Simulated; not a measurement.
VC (rock salt, space group No. 225), PBEsol (plane waves, PAW), all energies at zero smearing, with the estimated change up to a 700 eV cutoff added, with one set of potentials and settings (totals compare only within such a set). Cell of 2 atoms (1 V, 1 C): -3133.033 eV.

| element | reference phase | E (eV/atom) |
|---|---|---|
| V | Im-3m, 1 atoms in the cell | -2885.2930 |
| C | P6_3/mmc, 4 atoms in the cell | -246.6950 |

Formation energy per atom, worked out: (-3133.033 − 1×(-2885.2930) − 1×(-246.6950))/2 = -0.522 eV/atom (-50 kJ per mol of atoms), at 0 K, without zero-point energy or fitted corrections.

Space group Fm-3m (rock salt). The PBEsol relaxation kept the symmetry of its start; of distortions, only those at the zone centre were tested. The workflow began spin-polarised and lost its moments. The references are the lowest solids computed at this level, not always the standard phases.

Potentials: the later of the program's two PAW sets.
